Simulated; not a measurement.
Hf$_{2}$CF$_{2}$:
```yaml
crystal:
  lattice:
    - [3.27453, 0.00000, 0.00000]
    - [-1.63726, 2.83582, 0.00000]
    - [0.00000, 0.00000, 37.00000]
  atoms:
    - { symbol: F, position: [0.33333, 0.66667, 0.43102] }
    - { symbol: Hf, position: [0.66667, 0.33333, 0.46756] }
    - { symbol: C, position: [0.00000, 0.00000, 0.50000] }
    - { symbol: Hf, position: [0.33333, 0.66667, 0.53244] }
    - { symbol: F, position: [0.66667, 0.33333, 0.56898] }
```
Free-standing layer in the xy plane with vacuum along z and no interaction between images.

Relaxed with PBE.

**Question.** Decompose the optical modes at Γ and say which are infrared and Raman allowed.

**Answer.** Point group -3m: 2A1g + 2A2u + 2Eg + 2Eu. Infrared: A2u, Eu. Raman: A1g, Eg.

**Question.** Assign frequencies (DFPT, plane-wave PAW PBE).

**Answer.** Eg 128, A1g 185, Eg 198, Eu 208, A2u 387, A1g 392, A2u 595, Eu 665 cm⁻¹.

Space group P-3m1 (M2XT2 MXene (fcc sites)-type). The layer was typed in or built on a layer type; whether it exists free-standing was not checked. Symmetry was held in the PBE relaxation; whether a distortion lowers the energy is not shown. No spin polarisation was allowed. As this level gives no gap, phonon frequencies hold no LO–TO term and depend on the k-mesh and smearing (Fermi–Dirac, 0.1 eV here). Spin–orbit coupling is left out wherever it is not named.

Potentials: the later of the program's two PAW sets.
